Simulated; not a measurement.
Question: ZrO₂ in space group Pca2_1 (No. 29; Zr on 4a, O on 4a, O on 4a) is relaxed with DFT-r²SCAN with PAW potentials. What lattice parameters of the conventional cell result?

Answer: a = 5.287 Å, b = 5.073 Å, c = 5.098 Å.

Question: Give the free coordinates with the occupied sites.

Answer: In one choice of origin and axes:

```tsv
atom	site	symmetry	x	y	z
Zr	4a	1	0.0306	0.2664	0.2488
O	4a	1	0.3658	0.0676	0.1071
O	4a	1	0.2291	0.5363	0.0000
```

Question: Is it a metal or does it have a gap at this level?

Answer: A gap of 4.40 eV, indirect.

Symmetry was held in the r²SCAN relaxation. No spin polarisation was allowed. Scalar-relativistic: spin–orbit coupling is off unless named, which matters more the heavier the elements.

Potentials: the later of the program's two PAW sets.
